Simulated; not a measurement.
Data:

CdS:
```cif
data_Cd2S2
_chemical_formula_sum 'Cd2 S2'
_space_group_name_H-M_alt 'P 1'
_space_group_IT_number 1
_cell_length_a 4.07342
_cell_length_b 4.07342
_cell_length_c 6.63879
_cell_angle_alpha 90.000
_cell_angle_beta 90.000
_cell_angle_gamma 120.000
loop_
_space_group_symop_operation_xyz
  'x, y, z'
loop_
_atom_site_label
_atom_site_type_symbol
_atom_site_fract_x
_atom_site_fract_y
_atom_site_fract_z
_atom_site_occupancy
Cd1 Cd 0.66667 0.33333 0.00060 1
Cd2 Cd 0.33333 0.66667 0.50060 1
S1 S 0.66667 0.33333 0.62460 1
S2 S 0.33333 0.66667 0.12460 1
```

This is the LDA-relaxed structure.

Task: All from LDA in a plane-wave PAW code, unless another level is named. Give the static dielectric constant ε0 (ions relaxed, cell fixed).

Result: 9.28 (xx = yy), 9.93 (zz).

Task: Next, the electronic dielectric constant ε∞ (DFPT)?

Result: 6.41 (xx = yy), 6.57 (zz).

Task: Give the Born charges (a third of the trace).

Result: Cd +2.10, S -2.10 e.

Space group P6_3mc (wurtzite). Symmetry was held in the LDA relaxation; phonons on a q-mesh show no instability. Spin–orbit coupling is left out wherever it is not named.

Potentials: the later of the program's two PAW sets.
